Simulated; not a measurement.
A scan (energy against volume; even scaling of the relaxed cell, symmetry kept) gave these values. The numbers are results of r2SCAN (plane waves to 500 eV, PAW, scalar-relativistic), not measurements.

The bulk modulus at fixed cell shape B₀ (third-order Birch-Murnaghan fit) is 43.3 GPa. The pressure derivative B₀′ (fit) comes out as 4.8 and the equilibrium volume of the fit is 35.23 Å³/atom.

Q: Of these crystals, all scanned alike, which one is it?
A) SiS₂ (SiS2 type, space group Ibam)
B) CdGeAs₂ (chalcopyrite)
C) Zn (hcp, Mg type)
D) InSb (wurtzite)

A: D, InSb (wurtzite). The others have, for the bulk modulus at fixed cell shape: CdGeAs2 61.3 GPa, Zn 93.0 GPa, SiS2 17.4 GPa

All were relaxed with their symmetry unable to fall. Relaxed CdGeAs2 has the space group of a phase filed in the COD or a table of measured cells, and wasn't matched to it further. Spin-orbit coupling is left out. The relaxation of InSb began in Cmc2_1 and ended in this group. This structure of InSb comes from the Materials Project and wasn't matched to a measured cell, so whether it has been observed is unchecked; the measured ambient cells at hand have space group No. 216. With the shape held, the modulus is that of even scaling; a crystal free to change shape is softer.

(A scan under strain: stresses follow from slopes of the energy per volume, elastic moduli from its curvatures.)
